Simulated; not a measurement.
Energy landscape near a ZnHg$_{3}$ structure

Computed with DFT PBE, scalar-relativistic, plane waves, PAW.

Cutoff 420 eV; k points 10×10×10 on the computed 4-atom cell (Γ-centred); Gaussian smearing, width 0.10 eV; no spin polarisation.

Reference cell:

```
Zn Hg
1.0
     0.00000    3.70851    3.70851
     3.70851    0.00000    3.70851
     3.70851    3.70851    0.00000
Zn Hg
1 3
Cartesian
  0.0000 0.0000 0.0000
  1.8543 1.8543 1.8543
  5.5628 5.5628 5.5628
  3.7085 3.7085 3.7085
```

Each variant moves atoms of this cell by the vectors given, if any (Å), and then applies a symmetric strain (tensor components, Cartesian axes). The reference cell isn't relaxed at this level. Energies are per atom at zero smearing, counted from the lowest variant. Pressure is positive in compression.

1. strain (xx yy zz yz xz xy, %) 2.08 2.08 2.08 0.00 0.00 0.00
2. strain (xx yy zz yz xz xy, %) 0.87 0.87 0.87 0.00 0.00 0.00
3. strain (xx yy zz yz xz xy, %) 4.84 4.84 4.84 0.00 0.00 0.00

```json
{"result": "A", "ΔE (meV/atom)": "0.0", "P (GPa)": "-0.88"}
{"result": "B", "ΔE (meV/atom)": "26.6", "P (GPa)": "-1.64"}
{"result": "C", "ΔE (meV/atom)": "6.4", "P (GPa)": "-1.21"}
```

**Question.** Which variant gave which result?

**Answer.** A is 2, B is 3, C is 1. The pressure falls as the cell grows: from the smallest volume to the largest the variants are 2, 1, 3.

Spin–orbit coupling is left out, which can shift energies with elements as heavy as these.

Cost: 3 timed runs behind this (PBE single point; inputs of 4 atoms) took 18 to 23 s of wall time each, on one thread (processor not recorded). Launch command: `dft run input.yaml --threads 1 --pin off --max-ram 1331MiB --backend cpu --events-out ev --progress --plain --runs-dir out`. The program was a development build.
